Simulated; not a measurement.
# BaCuC$_{2}$O$_{6}$: settings compared

The command:

```bash
dft run input.yaml --threads 1 --pin off --max-ram 2560MiB --backend cpu --events-out ev --progress --plain --runs-dir out
```

input.yaml:

```yaml
crystal:
  lattice:
    - [4.95185037, 0.0, 0.0]
    - [-2.47592469, 4.2884289, 0.0]
    - [-2.47592469, 1.42947265, 5.51740985]
  atoms:
    - { symbol: Ba, position: [0.0, 0.0, 0.0] }
    - { symbol: Cu, position: [0.5, 0.5, 0.5] }
    - { symbol: C, position: [0.242, 0.758, 0.726] }
    - { symbol: C, position: [0.758, 0.242, 0.274] }
    - { symbol: O, position: [0.441, 0.669, 0.726] }
    - { symbol: O, position: [0.331, 0.046, 0.726] }
    - { symbol: O, position: [0.954, 0.559, 0.726] }
    - { symbol: O, position: [0.669, 0.441, 0.274] }
    - { symbol: O, position: [0.046, 0.331, 0.274] }
    - { symbol: O, position: [0.559, 0.954, 0.274] }
  symmetry: { tolerance: 0.0003 }
kpoints:
  mp_grid: { grid: [4, 4, 4], shift: [0, 0, 0] }
magnetization:
  spin_polarized: false
scf:
  occupations: { method: fermi_dirac }
hamiltonian:
  pseudopotentials: { kind: paw }
  xc: r2scan
  hubbard:
    projectors: all-electron-ortho-atomic
    sites: [{ species: Cu, l: d, u_eff: 6.21 }]
basis:
  ecutwfc: 500
output:
  forces: true
  stress: true
  eigenvalues: true
```

Origin of the cell: a known structure type with other elements, at an estimated volume, so it need not be a known compound.

The smearing width isn't typed, so it takes its default of 0.1 eV.

Output of this run (shortened):

```
SCF iter   1: F=—  HF=-16513.886587 eV  Δρ=1.22e-1  dr2=1.54e1  dr2_τ=9.57e-1
SCF iter   2: F=—  HF=-16511.326632 eV  Δρ=7.08e-2  dr2=4.62e0  dr2_τ=1.35e-1  defer=40
SCF iter   3: F=—  HF=-16510.844269 eV  Δρ=4.74e-2  dr2=3.28e0  dr2_τ=5.87e-2  defer=38
SCF iter   4: F=—  HF=-16510.466261 eV  Δρ=2.88e-2  dr2=1.24e0  dr2_τ=2.90e-2  defer=37
SCF iter   5: F=—  HF=-16510.460428 eV  Δρ=3.04e-2  dr2=1.10e0  dr2_τ=6.47e-3  defer=36
[… 4 lines left out …]
SCF iter  10: F=—  HF=-16510.269222 eV  Δρ=1.18e-4  dr2=3.35e-5  dr2_τ=1.04e-6  defer=37
SCF iter  11: F=—  HF=-16510.269301 eV  Δρ=5.28e-5  dr2=6.29e-6  dr2_τ=1.65e-7  defer=37
SCF iter  12: F=—  HF=-16510.269300 eV  Δρ=1.42e-5  dr2=3.91e-7  dr2_τ=8.57e-9  defer=37
SCF iter  13: F=—  HF=-16510.269300 eV  Δρ=1.09e-5  dr2=1.22e-7  dr2_τ=1.23e-9
SCF iter  14: F=-16510.269300 eV  HF=-16510.269300 eV  Δρ=2.62e-6  dr2=7.37e-9  dr2_τ=4.83e-10
SCF 1 converged in 14 iterations: F = -16510.269300 eV  dr2 = 7.37e-9
SCF converged after 14 iterations
Free energy (F): -16510.269300 eV
Harris-Foulkes:  -16510.269300 eV  (|F-HF|=5.48e-9)
Internal energy: -16510.064543 eV  (E = F + TS)
E sigma→0 (E₀):  -16510.166922 eV
Entropy (-TS):   -0.204757 eV (-20.476 meV/atom)
Fermi energy:    6.464348 eV
--- Per-component energies (eV) ---
  E_band       = -727.431066
  E_kinetic    = 1717.294051
  E_local      = -9070.232187  (includes V_loc(G=0)·N_el)
  E_nonlocal   = 806.867756
  E_hartree    = 3799.259398
  E_xc         = -772.308698
  E_vxc        = -1033.832533  (∫ρ·V_xc dr)
  E_hubbard    = 1.301124  (on-site DFT+U / exact-exchange correction)
  E_vhub       = -26.988799  (the Hubbard potential's part of the band-sum identity)
  E_paw        = -8104.806459  (= ΣΔE_a)
  E_vpaw       = -784.181303  (= ΣTr[D̂ρ^β])
  E_aug_tail   = 0.006470  (compensation charges beyond the density's cutoff)
  E_vtau       = 65.112785  (kinetic-family band-sum trace: ∫τ·v_τ [+ j·A + Jᵃ·Aᵃ] dr)
  E_ewald      = -4886.974114
  E_core_change = -0.471885  (= ΣΔE_core)
  E_smearing   = -0.204757  (= −TS)
  Σ components = -16510.269300   (vs F -16510.269300, Δ=0.00e0)
[… 7 lines left out …]
  atom   7  O     -0.865619    -0.659455     0.525027
  atom   8  O     -0.865619     0.659455    -0.525027
  atom   9  O      1.003914     0.419921    -0.525027
  atom  10  O     -0.138295    -1.079375    -0.525027
  max |Σ_I F_I| component: 5.55e-16 eV/Å
--- Stress (GPa, compression-positive) ---
       11.423912       0.000000      -0.000000
        0.000000      11.423912       0.000002
       -0.000000       0.000002       5.579489
  P = ⅓ Tr σ = 9.4758 GPa (94.758 kbar)
Occupation matrices written to <dir>
```

The same input was run again with these changes:

1. `basis.xc_grid` default → 3; `scf.mixing.preconditioner` default → local_kerker; `total_charge` default → -1
2. `basis.ecutrho_ratio` default → 12; `scf.occupations.method` fermi_dirac → methfessel_paxton; `scf.occupations.width` default → 0.025
3. `hamiltonian.hubbard` { projectors: all-electron-ortho-atomic, sites: [{ species: Cu, l: d, u_eff: 6.21 }] } → { sites: [{ species: Cu, l: d, u_eff: 6.0 }], double_counting: fll }; `basis.xc_grid` default → 1; `total_charge` default → -1
4. `magnetization` { spin_polarized: false } → default; `crystal.atoms[0].spin` default → 2.0; `scf.max_iter` default → 80; typed moments: Ba1 2

| run | end | SCF iterations | P (GPa) | max force component (eV/Å) | gap on mesh (eV) | moment (μB) | ΔE(σ→0) (meV/atom) |
| --- | --- | --- | --- | --- | --- | --- | --- |
| base | converged | 14 | 9.48 | 1.202 | – | – | 0 |
| 1 | converged | 10 | – | 0.983 | 3.41 | – | – |
| 2 | converged | 15 | 9.31 | 1.260 | – | – | 3.39 |
| 3 | converged | 10 | – | 0.976 | 3.35 | – | – |
| 4 | input refused | 0 | – | – | – | – | – |

Energies are compared only where functional, datasets, charge and starting cell are the same.

Caveats of the base run: no moments, though an odd count or open d shells may carry them; the k mesh is coarse if the cell is a metal.

Run 1: charged cell with a uniform background, whose pressure depends on convention.
Run 3: charged cell with a uniform background, whose pressure depends on convention.

The base run took 15 s on 1 thread of Intel(R) Xeon(R) 6975P-C (Granite Rapids) (shared host), peak memory 0.85 GiB, from the program's own first density.
